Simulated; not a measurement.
FeNi3 (Cu3Au type), relaxed and computed with several functionals (plane waves, PAW).

```json
[
 {"functional": "PBEsol", "a (Å)": "3.489", "ΔH_f (eV/atom)": "-0.08", "B₀ by P(V) fit (GPa)": "227", "K_Hill (GPa)": "224", "G_Hill (GPa)": "110", "Θ_D (K)": "526", "spin order and moments (μB)": "ferromagnetic; net 1.19 per atom; largest site about 2.9"},
 {"functional": "r²SCAN", "a (Å)": "3.514", "ΔH_f (eV/atom)": "-0.13", "B₀ by P(V) fit (GPa)": "212", "K_Hill (GPa)": "211", "G_Hill (GPa)": "106", "Θ_D (K)": "519", "spin order and moments (μB)": "ferromagnetic; net 1.32 per atom; largest site about 3.2"},
 {"functional": "PBE", "a (Å)": "3.544", "ΔH_f (eV/atom)": "-0.09", "B₀ by P(V) fit (GPa)": "196", "K_Hill (GPa)": "195", "G_Hill (GPa)": "96.8", "Θ_D (K)": "497", "spin order and moments (μB)": "ferromagnetic; net 1.20 per atom; largest site about 3.0"}
]
```

Spin orders computed, not proven ground states: FeNi3, Cu3Au type with PBEsol ferromagnetic; FeNi3, Cu3Au type with r²SCAN ferromagnetic; FeNi3, Cu3Au type with PBE ferromagnetic. All cells were relaxed under the symmetry of their starts (and spin orders); stability against distortions was not tested throughout.

Potentials: the later of the program's two PAW sets.

The program is a plane-wave DFT code.

Formation energies count from the lowest solids of the elements computed at the same level, not from gases.
